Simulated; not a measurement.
# How far is this ZnO5 from the hull?

All numbers below come from DFT PBE, scalar-relativistic, plane waves, PAW. All cells share a 420 eV cutoff and Γ-centred k meshes spaced at most about 0.3 Å⁻¹ (about 0.25 or finer for metals, 2π included). Spin is collinear in cells that carry moments; the others ran without spin or lost their moments.

Energies over the elements count from the elements' standard structures at the same level (O₂ as a molecule), with no fitted energy shifts.

Temperature and zero-point effects are left out. No dispersion correction is applied, so the spacing and binding between layers, chains or molecules are poorly described (ZnO5 P-62m). Another magnetic order may lie lower.

The competitors are the elements and 3 reference phases of this chemical system (from databases or known types: Zn5O12, ZnO, ZnO2), relaxed at the same level; other known phases may be missing.

The candidate was reached from: Mg5Pd type (P-62m).

```
Zn O
1.0
     5.34475    0.00000    0.00000
    -2.67238    4.62869    0.00000
     0.00000    0.00000    2.85763
Zn O
1 5
Cartesian
  0.0000 0.0000 0.0000
  1.4732 0.0000 1.4288
  1.9358 3.3529 1.4288
  -0.7366 1.2758 1.4288
  0.0000 3.0858 0.0000
  2.6724 1.5429 0.0000
```

Q: Is it stable, and against what?

A: Not stable. Its formation energy is 1.161 eV/atom. The lowest competing mixture at this composition is this:

| phase | space group | source | share of atoms | ΔE_f (eV/atom) |
| --- | --- | --- | --- | --- |
| O₂ gas | - | element | 0.6667 | 0.000 |
| ZnO | P6_3mc (No. 186) | COD | 0.3333 | -1.424 |

The mixture lies at -0.475 eV/atom, and the candidate lies 1.64 eV/atom above it. The candidate matches no cell in the subsets of the Crystallography Open Database and the Materials Project at hand. Such a cell could exist only far from equilibrium. It carries parallel moments up to 1.5 μB.
